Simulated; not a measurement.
AgScSe2 as one 4-atom ordering (R-3m) on the rocksalt lattice, relaxed with r2SCAN, was run in a plane-wave code under altered settings. All numbers are computed, without spin polarisation but where a row says otherwise.

```
CELL_PARAMETERS angstrom
1.96538 1.13471 6.58209
-1.96538 1.13471 6.58209
0.00000 -2.26943 6.58209
ATOMIC_POSITIONS crystal
Ag 0.00000 0.00000 0.00000
Sc 0.50000 0.50000 0.50000
Se 0.24338 0.24338 0.24338
Se 0.75662 0.75662 0.75662
```

The base run's other keys:
```yaml
kpoints:
  mp_grid: { grid: [6, 6, 6] }
hamiltonian:
  xc: r2scan
scf:
  occupations: { method: fixed }
  n_extra_bands: 5
```

It takes 8 iterations with 2233 plane waves at 500 eV and 32 k points, and leaves a mean stress of +0.02 GPa. The gap over this mesh is 1.301 eV. It ran on 4 threads of Intel(R) Xeon(R) 6975P-C (Granite Rapids), with other jobs on the host.

Outcomes, with energy and stress as changes against the base:
```tsv
setting	outcome	ΔF (meV/atom)	Δ mean stress (GPa)	gap on the mesh (eV)	iterations	wall time
kpoints.mp_grid.shift: [0, 0, 0.5]	converged, warned	-1.5	-0.03	1.519	8	4.2 s
basis.ecutwfc: 350	converged, warned	+5.3	+0.01	1.302	8	1.7 s
scf.occupations: methfessel_paxton 0.05	converged	0.0	0.00	1.301	8	2.5 s
scf.mixing.preconditioner: resta	converged	0.0	0.00	1.301	8	2.6 s
kpoints.mp_grid.grid: [8, 8, 1]	converged, warned	+5.7	+0.14	1.446	8	2.1 s
scf.mixing.beta: 1.0	converged	0.0	0.00	1.301	8	2.9 s
scf.n_extra_bands: 1	converged	0.0	0.00	1.301	8	2.5 s
hamiltonian.pseudopotentials: nc (cutoff then 1290 eV)	converged	–	-0.02	1.307	9	8.4 s
scf.mixing.ndim: 1	converged	0.0	0.00	1.301	20	4.2 s
scf.occupations: gaussian 0.2	converged	0.0	0.00	1.301	8	2.8 s
basis.ecutwfc: 500	converged	0.0	0.00	1.301	8	2.8 s
basis.ecutwfc: 200	converged, warned	+4700	-0.35	1.415	9	1.1 s
hamiltonian.xc: pbesol (cutoff then 420 eV)	converged	–	-2.74	0.899	7	1.2 s
kpoints.mp_grid.grid: [1, 1, 1]	converged	+1794	+9.66	2.370	10	1 s
```
A dash marks a value that wasn't obtained or can't be compared. Stress is positive in compression. Its mean hides that meshes of lower symmetry stress the axes unequally. The base took 2.8 s.

- kpoints.mp_grid.shift: [0, 0, 0.5]. The free energy moves by -1.5 meV an atom, the mean stress by -0.03 GPa and the gap on the mesh by +0.218 eV (to 1.519). The mesh breaks the crystal's symmetry, so the stress, and any force that symmetry no longer fixes, lose it too. The gap changes mostly because other points are sampled; a mesh that misses a band edge overestimates it. Warned: symmetry narrowed by mesh.
- basis.ecutwfc: 350. 1281 plane waves in place of 2233. The free energy moves by +5.3 meV an atom, the mean stress by +0.01 GPa and the gap on the mesh by +0.001 eV (to 1.302). The basis is too small: these are errors of the cutoff. Warned: cutoff below recommended.
- kpoints.mp_grid.grid: [8, 8, 1]. The free energy moves by +5.7 meV an atom, the mean stress by +0.14 GPa (single components by up to 0.9) and the gap on the mesh by +0.145 eV (to 1.446). The mesh breaks the crystal's symmetry, so the stress, and any force that symmetry no longer fixes, lose it too. The gap changes mostly because other points are sampled; a mesh that misses a band edge overestimates it. The mesh is too coarse. Warned: symmetry narrowed by mesh.
- basis.ecutwfc: 200. 561 plane waves in place of 2233. The free energy moves by +4700 meV an atom, the mean stress by -0.35 GPa (single components by up to 1.2) and the gap on the mesh by +0.115 eV (to 1.415). The basis is too small: these are errors of the cutoff. Warned: cutoff below recommended.
- hamiltonian.xc: pbesol. The cutoff follows the functional, from 500 to 420 eV. The mean stress moves by -2.74 GPa and the gap on the mesh by -0.402 eV (to 0.899). It's another functional on the same cell, so totals aren't comparable.
- kpoints.mp_grid.grid: [1, 1, 1]. The free energy moves by +1794 meV an atom, the mean stress by +9.66 GPa and the gap on the mesh by +1.069 eV (to 2.370). The gap changes mostly because other points are sampled; a mesh that misses a band edge overestimates it. The mesh is too coarse.

Within 1 meV an atom, 0.1 GPa and 0.005 eV of the base stay: scf.occupations: methfessel_paxton 0.05; scf.mixing.preconditioner: resta; scf.mixing.beta: 1.0; scf.n_extra_bands: 1; scf.mixing.ndim: 1; scf.occupations: gaussian 0.2; basis.ecutwfc: 500.

Spin-orbit coupling is left out.
